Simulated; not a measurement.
In the unnamed program at the LDA level (PAW), TaSe$_{2}$ in the hexagonal phase (P6_3/mmc; Ta on 2b, Se on 4f) relaxes to a = 3.392 Å, c = 12.208 Å. Ta has 6 nearest neighbours from 2.57 Å (trigonal prismatic); Se has 3 nearest neighbours from 2.57 Å (trigonal pyramidal). Its formation energy from the elements is -0.84 eV/atom, with no fitted shifts.

Electronic character: metallic (no gap). Gap from LDA with spin–orbit coupling: none (metallic).

An equation-of-state fit gives a bulk modulus of 41.8 GPa. The relaxed-ion elastic constants in GPa are C11 = 174, C12 = 53.2, C13 = 14.7, C33 = 60.5, C44 = 21.0. The elastic constants imply a Debye temperature near 242 K.

The workflow started from an entry of the Crystallography Open Database (COD), which files this formula under 5 space groups. Whether it is the stable phase at ambient conditions was not checked. The LDA relaxation kept the symmetry of its start; whether a distortion lowers the energy is not shown. No spin polarisation was allowed. A crystal of weakly bound layers computed without a dispersion correction: the cell and the soft elastic constants depend strongly on that. As this level gives no gap, shear constants depend on the k-mesh and smearing (Fermi–Dirac, 0.1 eV here). The references are the lowest solids computed at this level, not always the standard phases. Scalar-relativistic: spin–orbit coupling is off unless named, which matters more the heavier the elements.

Potentials: the later of the program's two PAW sets.
